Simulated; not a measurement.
Values for one crystal, relaxed and computed with an electronic-structure code at the PBEsol level (PAW); other levels are named.

```yaml
volume_per_atom: 12.05 Å³
band_gap: 2.69 eV (indirect)
mechanical_stability: unstable (C has a negative eigenvalue)
zone_centre_stability: no imaginary mode at Γ
valence_band_maximum: at M
Elastic constants (relaxed ions, GPa): C11 = 381, C12 = -12.8, C44 = -8.0
Electron effective mass, band 1 of 2 at the edge: 2.1 along [100], 0.90 along [110], 0.57 along [111] (mₑ)
```

Task: Which of these materials gives this?
A. CaO, CsCl type
B. AlZnInO4, R3m (Pearson symbol hR7)
C. SnC, wurtzite
D. SiO2, P4_2/nmc (Si on 2a, O on 4d)

Result: A, CaO, CsCl type

Space group Pm-3m (CsCl type). This is a known high-pressure phase of the composition, computed here at zero pressure and temperature. Symmetry was held in the PBEsol relaxation.

Potentials: the earlier of the program's two PAW sets. The files were generated under PBE; for other functionals the program regenerates the frozen cores, and for LDA and PBEsol the local potential too.
